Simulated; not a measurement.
Starting cell, C (space group P6/mmm):

```
CELL_PARAMETERS angstrom
      4.88902     0.00000     0.00000
     -1.22225     2.11701     0.00000
      0.00000     0.00000    20.08526
ATOMIC_POSITIONS crystal
  C  0.33333 0.33333 0.00000
  C  0.83333 0.33333 0.00000
  C  0.16667 0.66667 0.00000
  C  0.66667 0.66667 0.00000
```

The atoms are displaced by Q × the pattern below (from a DFPT mode at M = (0.5, 0.0, 0.0), largest move 1; Q in Å), at fixed cell. (q is in reciprocal vectors of the primitive cell; the cell shown is doubled to hold the pattern.)

```csv
atom,x,y,z
C1,0.000,0.000,-1.000
C2,0.000,0.000,1.000
C3,0.000,0.000,-1.000
C4,0.000,0.000,1.000
```

Level of theory: LDA (plane waves to 420 eV, PAW, scalar-relativistic). k mesh 15×15×2 (Γ-centred), Fermi-Dirac smearing 0.05 eV. Energies are smeared free energies. With partly filled bands, energies and forces of such displacements shift with the k mesh and the smearing. C was relaxed with its symmetry unable to fall. The PAW data are the program's earlier set. This structure is graphene: a single flat sheet of carbon, repeated along c with vacuum between the sheets. The atoms move out of the plane. The zero of ΔE is the undisplaced structure. The last digit holds for this mesh only.

| Q (Å) | ΔE (meV/cell) |
|---|---|
| -0.1000 | 203.4 |
| -0.0833 | 140.5 |
| -0.0667 | withheld |
| -0.0500 | 50.2 |
| -0.0333 | 22.3 |
| -0.0167 | 5.6 |
| 0.0000 | 0.0 |
| 0.0167 | 5.6 |
| 0.0333 | 22.3 |
| 0.0500 | 50.2 |
| 0.0667 | withheld |
| 0.0833 | 140.5 |
| 0.1000 | 203.4 |

Problem. Fit an even polynomial form (powers 2, 4) to the given rows and predict ΔE at Q = -0.0667.

Solution. Least squares on the 11 given rows: ΔE = (20030)·Q² + (31550)·Q⁴, in meV/cell with Q in Å; root-mean-square residual 0.04 meV/cell. At -0.0667 the fit gives 89.7 meV/cell; the calculation gives 89.6 meV/cell, so the interpolation is off by 0.1 (+0.1 %). The quadratic term alone would give 89.1 meV/cell.

(For displaced atoms, the force is minus the slope of the energy, and its curvature is a force constant, which sets phonon frequencies.)
